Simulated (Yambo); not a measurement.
Yambo run on TlCl (rock salt, space group Fm-3m, No. 225). The wavefunctions come from this Quantum ESPRESSO step (PBE, PseudoDojo stringent norm-conserving files, scalar-relativistic):

```
&CONTROL
  calculation = 'nscf'
  pseudo_dir = './pseudo'
  outdir = './out'
/
&SYSTEM
  ibrav = 0
  nat = 2
  ntyp = 2
  ecutwfc = 90.4
  ecutrho = 361.6
  occupations = 'fixed'
  force_symmorphic = .true.
  nbnd = 291
/
&ELECTRONS
  conv_thr = 2e-09
  diago_full_acc = .true.
  diago_thr_init = 1e-08
/
ATOMIC_SPECIES
Cl 35.4500 Cl.upf
Tl 204.3800 Tl.upf
CELL_PARAMETERS angstrom
  0.000000000000   3.165363598000   3.165363598000
  3.165363598000   0.000000000000   3.165363598000
  3.165363598000   3.165363598000   0.000000000000
ATOMIC_POSITIONS crystal
Cl   0.500000000000   0.500000000000   0.500000000000
Tl   0.000000000000   0.000000000000   0.000000000000
K_POINTS automatic
4 4 4 0 0 0
```

Yambo input:

```
rim_cut
gw0
dyson
el_el_corr
HF_and_locXC
ppa
em1d
RandQpts= 1000000
RandGvec= 1 Ry
EXXRLvcs= 90.4 Ry
VXCRLvcs= 361.6 Ry
Chimod= "HARTREE"
% BndsRnXp
 5 | 288 |
%
NGsBlkXp= 15 Ry
% LongDrXp
 1.0 | 1.0 | 1.0 |
%
PPAPntXp= 27.2114 eV
% GbndRnge
 1 | 288 |
%
GTermKind= "BG"
DysSolver= "n"
ExtendOut
% QPkrange
 1 | 1 | 14 | 15 |
 3 | 3 | 14 | 15 |
 7 | 7 | 14 | 15 |
 8 | 8 | 14 | 15 |
%
```

k points by index: 1 = Γ, 3 = L, 7 = X, 8 = W.

The o-*.qp file then holds:

```
#    K-point    Band    Eo [eV]    E [eV]    E-Eo [eV]    Vxc [eV]    Vnlxc [eV]    Sc|Eo [eV]    Sc|E [eV]    dSc/dw|Eo [eV]    Re(Z)    Im(Z)
#
    1    14    -2.107290    -3.676292    -1.569002    -13.86753    -18.33313    2.462530    2.896595    -7.526917    0.783319    -0.002121
    1    15    7.022089    7.742888    0.720799    -10.88388    -5.956330    -4.053105    -4.206748    -5.785534    0.824524    -0.010769
    3    14    0.000000    -1.304481    -1.304481    -14.92559    -17.45031    0.903354    1.220240    -6.609819    0.804564    -0.001222
    3    15    2.243363    2.399628    0.156265    -8.410950    -5.043188    -3.182009    -3.211498    -5.131983    0.841327    -0.001113
    7    14    -2.598262    -4.180993    -1.582731    -13.15760    -17.69020    2.510255    2.949867    -7.550955    0.782701    -0.008056
    7    15    5.023453    5.312016    0.288563    -11.08938    -7.113776    -3.622465    -3.687039    -6.089714    0.817132    0.283484E-3
    8    14    -1.045282    -2.475504    -1.430222    -14.52018    -17.85505    1.540871    1.904650    -6.920738    0.797235    -0.001322
    8    15    4.341397    4.793259    0.451862    -9.625103    -5.602042    -3.481329    -3.571199    -5.408673    0.834182    -0.002836
```
(The two width columns are left out.) Convergence of these settings isn't established.

Spin-orbit coupling is not included.

Geometry relaxed with PBEsol.

This is not the ordinary phase of the substance; no match was found in the copy of COD used, and its stability was not checked.
